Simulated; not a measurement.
**AcSb, relaxed from a CuPt-type start to space group Fm-3m (read at 0.02 Å)**

Level of theory: DFT, PBE, scalar-relativistic, no spin polarisation; plane waves to 600 eV with PAW datasets, 10×10×10 k-mesh, Gaussian smearing of 0.05 eV. The datasets are the program's generated set soft_2.

```yaml
crystal:
  lattice:
    - [2.39919, 1.38517, 3.92710]
    - [-2.39919, 1.38517, 3.92710]
    - [0.00000, -2.77034, 3.92710]
  atoms:
    - { symbol: Ac, position: [0.50000, 0.50000, 0.50000] }
    - { symbol: Sb, position: [0.00000, 0.00000, 0.00000] }
```

The start was a prototype's sites filled with these elements, not a measured cell.

Path: Γ–T–H2 | H0–L–Γ–S0 | S2–F–Γ, with Γ = (0.000, 0.000, 0.000), T = (0.500, 0.500, 0.500), H2 = (0.750, 0.250, 0.500), H0 = (0.500, -0.250, 0.250), L = (0.500, 0.000, 0.000), S0 = (0.375, -0.375, 0.000), S2 = (0.625, 0.000, 0.375), F = (0.500, 0.000, 0.500) in reciprocal vectors of the calculation's cell.

Question: Is it a metal or an insulator, and if it has a gap, where are the band edges on this path?

Answer: A metal: bands cross the Fermi level.

Bands as a text map, energy in eV from the Fermi level (dashes), each leg drawn with the same width:
```
  2.86 | *   * ** *         * **     *     * *            **   
  2.57 |**  * *  ***       ***  * *   ***** **             ****
  2.29 |*          *********     * *  ***  *                ***
  2.00 |   * *                    * *    ***                   
  1.71 |  ***                      ***   **                  * 
  1.43 |***                          ****     *              **
  1.14 |                                       **           *  
  0.86 |                                         **            
  0.57 |                                           *       *   
  0.29 |*                              *            **    *   *
  0.00 |**----------------------------****------------****---**
 -0.29 | **                          *   *           ********  
 -0.57 |                            **    *       ****       * 
 -0.86 |  **                       *     ***   ***  *          
 -1.14 |    *      ********       * *      *************       
 -1.43 |     *******       *******          **    *     *   *  
 -1.71 |   *          ***                 *    ***             
 -2.00 |             *   *         *                     ***   
 -2.29 |    *       *     *                *  *                
 -2.57 |           *       *      *         **                 
 -2.86 |     *    *         *    *                             
 -3.14 |      ****           ****                              
 -3.43 |                                                       
 -3.71 |                                                       
 -4.00 |                                                       
 -4.29 |                                                       
 -4.57 |                                                       
 -4.86 |                                                       
        Γ      T      HH       L       Γ       SS      F      Γ
```

Formal charges Ac³⁺, Sb³⁻ balance and leave closed shells on every ion, yet the run finds no gap: the anions' valence bands overlap the cations' empty bands by 0.2 eV on the mesh. Semilocal functionals make gaps too small, by up to about 1 eV in such compounds, so the real crystal may have a narrow gap or be a semimetal.

No spin–orbit coupling, a notable omission for heavy elements.

Timing: the PBE single point behind this (2 atoms in its input) took 67 s (wall time) on 2 threads (processor not recorded). The program was a development build.
